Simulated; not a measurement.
**Question.** Top zone-centre frequency (without the LO–TO term) from PBE minus that from PBEsol (% of the latter), each on its own relaxed cell (plane waves, PAW; no spin–orbit coupling, no Hubbard U), over 13 phases of the class «sulfides, selenides and tellurides»: what sign and size do you expect?

**Answer.** Mean -5 %, median -5 %, mean absolute 5 %; eight in ten lie between -8 and -3 %, and 0 % are above zero.

The phases are those computed here (of each formula those with measured values and the lowest at some level), not a balanced benchmark, and neither functional is the truth. Pairs that end in unlike spin orders or unlike minima (c/a over 6 % apart, 30 % for weakly bound crystals), magnets with 4f shells, solids of gases and phases set aside for tests are left out, and so are metals.

1 of the phases carry moments, in the orders computed and without U.

Spin orders computed, not proven ground states: MnS, nearly rock salt with PBE antiferromagnetic; MnS, nearly rock salt with PBEsol antiferromagnetic. All cells were relaxed under the symmetry of their starts (and spin orders); stability against distortions was not tested throughout. Cells of antiferromagnets are given as chemical subcells.

Potentials: the later of the program's two PAW sets.

The program is a plane-wave DFT code.
